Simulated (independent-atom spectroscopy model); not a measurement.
**YHSe: core-loss edges**

Material: YHSe, density 5.605 g/cm³ (from a DFT-relaxed cell). Calculated core-loss signals from Born partial cross sections, each subshell integrated from its own tabulated edge; fine structure, white lines and giant resonances are missing. Listed are K, p, d and f edges from 35 to 3200 eV; where a pair is split by more than 0.35 of the window only the lower edge is given, and overlap of windows is ignored.

Conditions: 80 keV beam, collection semi-angle 20 mrad, window 200 eV.

| edge (eV) | assignment | relative intensity | cross section (b) |
| --- | --- | --- | --- |
| 55 | Se M4,5 | 100.0 | 357000 |
| 156 | Y M4,5 | 36.7 | 131000 |
| 161 | Se M2,3 | 7.0 | 24900 |
| 299 | Y M2,3 | 3.4 | 12300 |
| 1434 | Se L2,3 | 0.28 | 992 |
| 2080 | Y L3 | 0.062 | 221 |

No peak is listed for H: its lines are not excited, lie outside the range or fall under the cut.
